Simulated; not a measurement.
Unnamed-code input:

Unnamed-code input:
```yaml
crystal:
  lattice:
    - [2.703544161, 0.0, 0.0]
    - [-1.3517720805, 2.3413379237, 0.0]
    - [0.0, 0.0, 2.6150626655]
  atoms:
    - { symbol: V, position: [0.0, 0.0, 0.0] }
    - { symbol: N, position: [0.6666666667, 0.3333333333, 0.5] }
kpoints:
  mp_grid: { grid: [10, 10, 9] }
  band_path:
    path:
      - [[0.0, 0.0, 0.0], [0.5, 0.0, 0.0], [0.3333333333, 0.3333333333, 0.0], [0.0, 0.0, 0.0], [0.0, 0.0, 0.5], [0.5, 0.0, 0.5], [0.3333333333, 0.3333333333, 0.5], [0.0, 0.0, 0.5]]  # Γ-M-K-Γ-A-L-H-A
      - [[0.5, 0.0, 0.5], [0.5, 0.0, 0.0]]  # L-M
      - [[0.3333333333, 0.3333333333, 0.5], [0.3333333333, 0.3333333333, 0.0]]  # H-K
    npoints: 3
hamiltonian:
  xc: hse06
  pseudopotentials: { kind: paw }
scf:
  n_extra_bands: 8
  occupations: { method: gaussian, width: 0.05 }
checkpoint: { write: metal.run }
output:
  forces: true
  stress: true
  eigenvalues: true
  dos:
    e_range: [-15.0, 12.0]
    de: 0.05
    projected: { site_lists: { cell: [N, V] } }
```

Output (shortened):

```
WARN output.stress: scf.convergence.dr2_threshold = 1e-7 eV (the SCF's general default) is looser than the 2e-10 eV advised for a printed stress (1e-10 eV for …
WARN output.stress: scf.exx.energy_threshold = 1e-6 eV is looser than the 2e-8 eV advised for a stress under a hybrid functional (1e-8 eV for each atom of the …
Pseudopotentials: kind: paw
Pseudopotential: V, paw, valence charge 13
Pseudopotential: N, paw, valence charge 5
Functional definition: HSE06
Crystal: 2 atoms, lattice volume = 16.553 Å³
Basis set: ecut = 420 eV, 327 PW (Γ), exchange–correlation on 40×40×36 points (8 copies of the dense FFT grid, shifted against one another)
Bands: 17, of which v1, the nominal top of the filled ones, is band 9 counted from 1 (8 counted from 0)
Symmetry: 12 space group operations
Space group: P-6m2 (ITA 187), of the structure as read, at distance tolerance 2.5e-5 Å
k-points: 70 of 900 (time reversal used)
PAW frozen core: V, regenerated for the run's functional, and the local potential with it
PAW frozen core: N, regenerated for the run's functional, and the local potential with it
Initial wavefunctions: pseudopotential atomic-orbital guess
Eigensolver: davidson
Functional: x = pbe(κ = 0.804, μ = 0.2195149727645171), c = pbe(β = 0.06672455060314922), warm-up for x = pbe(κ = 0.804, μ = 0.2195149727645171) + 0.25 (exact …
SCF iter   1: F=—  HF=-3298.720041 eV  |F-HF|=—  |Δ(HF+E_count)|=         —  Δρ=1.00e-2  dr2=8.21e-3  ethr=1.77e-3  ⟨swp⟩=7.2  Hψ=5013  notcnv=0
preconditioner: auto → none
SCF iter   2: F=—  HF=-3298.721264 eV  |F-HF|=—  |Δ(HF+E_count)|=   1.22e-3  Δρ=6.08e-3  dr2=3.75e-3  ethr=4.56e-5  ⟨swp⟩=2.5  Hψ=2319  notcnv=0  defer=21
iter 3 solved again at ethr=4.53e-7 eV; its pass at ethr=2.08e-5 eV (dr2=8.15e-5 eV) is discarded
SCF iter   3: F=—  HF=-3298.721702 eV  |F-HF|=—  |Δ(HF+E_count)|=   4.38e-4  Δρ=6.63e-4  dr2=8.07e-5  ethr=4.53e-7  ⟨swp⟩=3.1  Hψ=4211  notcnv=0  defer=6
SCF iter   4: F=—  HF=-3298.721696 eV  |F-HF|=—  |Δ(HF+E_count)|=   5.93e-6  Δρ=1.17e-4  dr2=1.78e-6  ethr=4.48e-7  ⟨swp⟩=2.1  Hψ=1836  notcnv=0  defer=5
SCF iter   5: F=—  HF=-3298.721696 eV  |F-HF|=—  |Δ(HF+E_count)|=   3.34e-8  Δρ=1.58e-5  dr2=2.81e-8  ethr=9.90e-9  ⟨swp⟩=3.1  Hψ=2021  notcnv=0  defer=5
SCF iter   6: F=—  HF=-3298.721696 eV  |F-HF|=—  |Δ(HF+E_count)|=   1.44e-9  Δρ=3.05e-6  dr2=1.15e-9  ethr=1.56e-10  ⟨swp⟩=3.4  Hψ=2372  notcnv=0  defer=3
SCF iter   7: F=-3298.721696 eV  HF=-3298.721696 eV  |F-HF|=0.00e0  |Δ(HF+E_count)|=  5.68e-11  Δρ=5.63e-7  dr2=2.15e-11  ethr=6.38e-12  ⟨swp⟩=2.6  Hψ=1880  notcnv=0  defer=3
SCF 1 converged in 7 iterations: F = -3298.721696 eV  dr2 = 2.15e-11
Crystal: 2 atoms, lattice volume = 16.553 Å³
Initial density: handed on by an earlier stage of this run
Initial wavefunctions: those handed on with the density
Functional: x = pbe(κ = 0.804, μ = 0.2195149727645171) + 0.25 (exact − pbe) at short range (hse, ω = 0.20786987370883472 Å⁻¹), c = pbe(β = 0.06672455060314922); HSE06 as pw.x's `hse` composes it (authors' and Libxc's form: `xc: wpbeh`)
Exchange kernel: α = 0.2500, screened, ω = 0.2079 Å⁻¹, Wigner–Seitz truncation, v(0) = 1046.8413 eV·Å³, q-mesh 10×10×9, nearest image of the exchange supercell …
Frozen-core exchange: fock
iter 1 solved again at ethr=1.71e-3 eV; its pass at ethr=1.00e-1 eV (dr2=3.09e-1 eV) is discarded
SCF iter   1: F=—  HF=-3297.424938 eV  |F-HF|=—  |Δ(HF+E_count)|=         —  Δρ=4.36e-2  dr2=3.51e-1  ethr=1.71e-3  ⟨swp⟩=2.8  Hψ=4869  notcnv=0
preconditioner: auto → none
SCF iter   2: F=—  HF=-3297.422996 eV  |F-HF|=—  |Δ(HF+E_count)|=   1.94e-3  Δρ=5.05e-2  dr2=4.48e-1  ethr=1.71e-3  ⟨swp⟩=3.2  Hψ=3209  notcnv=0
SCF iter   3: F=—  HF=-3297.337604 eV  |F-HF|=—  |Δ(HF+E_count)|=   8.54e-2  Δρ=5.33e-3  dr2=4.22e-3  ethr=1.71e-3  ⟨swp⟩=3.0  Hψ=2544  notcnv=0
SCF iter   4: F=—  HF=-3297.348740 eV  |F-HF|=—  |Δ(HF+E_count)|=   1.11e-2  Δρ=3.46e-3  dr2=1.92e-3  ethr=1.18e-5  ⟨swp⟩=3.2  Hψ=2992  notcnv=0  defer=1
SCF iter   5: F=—  HF=-3297.348264 eV  |F-HF|=—  |Δ(HF+E_count)|=   4.76e-4  Δρ=1.10e-3  dr2=1.14e-4  ethr=9.68e-6  ⟨swp⟩=2.1  Hψ=1935  notcnv=0
SCF iter   6: F=—  HF=-3297.348525 eV  |F-HF|=—  |Δ(HF+E_count)|=   2.61e-4  Δρ=6.88e-4  dr2=8.34e-5  ethr=2.92e-7  ⟨swp⟩=3.1  Hψ=2110  notcnv=0  defer=2
SCF iter   7: F=-3297.348506 eV  HF=-3297.348507 eV  |F-HF|=1.56e-6  |Δ(HF+E_count)|=   1.77e-5  Δρ=9.94e-5  dr2=4.66e-6  ethr=2.92e-7  ⟨swp⟩=2.1  Hψ=1841  notcnv=0  defer=1
SCF 2 stopped early in 7 iterations: F = -3297.348506 eV  dr2 = 4.66e-6
hybrid outer 1: dexx = +1.352e-2 eV, tail = 5.09e-5 eV
Crystal: 2 atoms, lattice volume = 16.553 Å³
Exchange kernel: α = 0.2500, screened, ω = 0.2079 Å⁻¹, Wigner–Seitz truncation, v(0) = 1046.8413 eV·Å³, q-mesh 10×10×9, nearest image of the exchange supercell …
Frozen-core exchange: fock
SCF iter   1: F=—  HF=-3297.348162 eV  |F-HF|=—  |Δ(HF+E_count)|=         —  Δρ=1.98e-4  dr2=4.86e-6  ethr=1.41e-6  ⟨swp⟩=3.9  Hψ=3159  notcnv=0
preconditioner: auto → none
SCF iter   2: F=—  HF=-3297.348161 eV  |F-HF|=—  |Δ(HF+E_count)|=   9.08e-7  Δρ=3.98e-5  dr2=5.38e-7  ethr=2.40e-8  ⟨swp⟩=2.9  Hψ=1922  notcnv=0
SCF iter   3: F=—  HF=-3297.348163 eV  |F-HF|=—  |Δ(HF+E_count)|=   1.60e-6  Δρ=3.33e-5  dr2=1.03e-7  ethr=5.38e-10  ⟨swp⟩=3.9  Hψ=2719  notcnv=0  defer=3
SCF iter   4: F=—  HF=-3297.348163 eV  |F-HF|=—  |Δ(HF+E_count)|=   7.87e-8  Δρ=1.26e-5  dr2=1.36e-8  ethr=3.37e-10  ⟨swp⟩=2.6  Hψ=1917  notcnv=0  defer=30
SCF iter   5: F=-3297.348163 eV  HF=-3297.348163 eV  |F-HF|=9.58e-10  |Δ(HF+E_count)|=  8.55e-10  Δρ=2.67e-6  dr2=1.16e-9  ethr=6.20e-11  ⟨swp⟩=3.6  Hψ=2816  notcnv=0  defer=18
SCF 3 converged in 5 iterations: F = -3297.348163 eV  dr2 = 1.16e-9
  Residual-converged pass: ⟨swp⟩=2.8  Hψ=1922  notcnv=0  max |occ|·‖R‖ = 2.4e-6 eV (tolerance 2.4e-6 eV)  dr2=1.16e-9  dr2_onsite=1.63e-10  max |Δocc| = 2.1e-12
hybrid outer 2: dexx = +2.280e-6 eV, tail = 2.53e-8 eV, Δε = 5.38e-3 eV (about 1.34e-4 eV left of the loop's levels)
the last iteration of the SCF fills more bands at one k-point than at another …
NSCF: frozen V_eff on 30 k-points
hybrid SCF converged: 2 outer / 12 inner (+7 warm-up), last move |dexx| = 2.28e-6 eV, tail = 2.53e-8 eV
Stability not checked (fock_operator)
Free energy (F): -3297.348163 eV
Frozen-core exchange: fock
Harris-Foulkes:  -3297.348163 eV  (|F-HF|=9.58e-10)
Internal energy: -3297.348089 eV  (E = F + TS)
E sigma→0 (E₀):  -3297.348126 eV
Entropy (-TS):   -0.000074 eV (-0.037 meV/atom)
Fermi energy:    18.578748 eV
--- Per-component energies (eV) ---
  E_band       = -131.779997
  E_kinetic    = 472.751921
  E_local      = -911.730346  (includes V_loc(G=0)·N_el)
  E_nonlocal   = -6.547590
  E_hartree    = 405.480479
  E_xc         = -155.088326
  E_vxc        = -195.276412  (∫ρ·V_xc dr)
  E_exx        = -60.164117  (= α·E_x^exact, valence–valence)
  E_paw        = -1214.645271  (= ΣΔE_a)
  E_vpaw       = -181.610037  (= ΣTr[D̂ρ^β])
  E_aug_tail   = 0.000365  (compensation charges beyond the density's cutoff)
  E_ewald      = -1827.202385
  E_core_change = -0.202819  (= ΣΔE_core)
  E_smearing   = -0.000074  (= −TS)
  E_closure    =  0.000000  (closes the sum)
  Σ components = -3297.348163   (vs F -3297.348163, Δ=0.00e0)
  [band-id]    e_kinetic+e_local+e_nonlocal+2·e_hartree+e_vxc+2·e_exx+e_vpaw+e_augmentation_tail = -131.779377   (vs E_band -131.779997, Δ=6.21e-4)
--- Forces (eV/Å), atoms counted from 1 ---
  atom   1  V      0.00000000     0.00000000     0.00000000
  atom   2  N      0.00000000     0.00000000     0.00000000
  max |Σ_I F_I| component: 2.52e-16 eV/Å
--- Stress (GPa, compression-positive) ---
       -0.000537       0.000000       0.000000
        0.000000      -0.000537       0.000000
        0.000000       0.000000      -0.001289
  P = ⅓ Tr σ = -0.0008 GPa (-0.008 kbar)
  The stress holds the Pulay correction. Without it, at fixed plane waves, as pw.x and ABINIT print it: P = -0.6037 GPa
  The stress includes no estimate of the error left by incomplete SCF convergence: none is made under a hybrid functional.
--- Band table (eV; the first three rows and the last of 70) ---
  k-point 0: bands = ["-51.3772", "-23.3060", "-23.1449", "-23.1449", "-1.2724", "14.0463", "14.0463", "14.7407", "16.3062", "21.2780", "21.2780", "22.8489", "22.8489", "25.8554", "35.8256", "38.3175", "38.3175"]
  k-point 1: bands = ["-51.3663", "-23.4009", "-23.1370", "-23.1370", "-1.0233", "13.7453", "14.1774", "14.1774", "17.0716", "20.6074", "20.6074", "23.1605", "23.1605", "26.2044", "36.3023", "38.6774", "38.6774"]
  k-point 2: bands = ["-51.3386", "-23.6367", "-23.1169", "-23.1169", "-0.3419", "11.9636", "14.5229", "14.5229", "18.4178", "19.5443", "19.5443", "23.2503", "23.2503", "27.0965", "36.4827", "39.7865", "39.7865"]
  k-point 69: bands = ["-51.1529", "-23.8333", "-23.6428", "-23.4948", "1.8305", "9.9907", "11.1030", "13.9463", "17.7598", "21.6343", "22.6808", "23.5032", "25.4949", "29.3095", "33.1831", "35.0428", "37.0547"]
  band table: 17 of 17 bands, residual norms ≤ 1.0e-3 eV
```

Cost: roughly 4 core-minutes on shared cores.

A made-up cell: these elements were put on the sites of a structure type; the Crystallography Open Database copy checked does not list it. It is not the phase usual at ambient conditions (space group No. 225). The cell was relaxed with HSE06 under the symmetry of its start; its stability against distortions is not shown here. No spin polarisation was allowed. The volume moved by -16 % from the start of the relaxation. The hybrid run found no gap, on a coarse k-mesh.

Potentials: the later of the program's two PAW sets.

The unnamed code is a plane-wave DFT program.
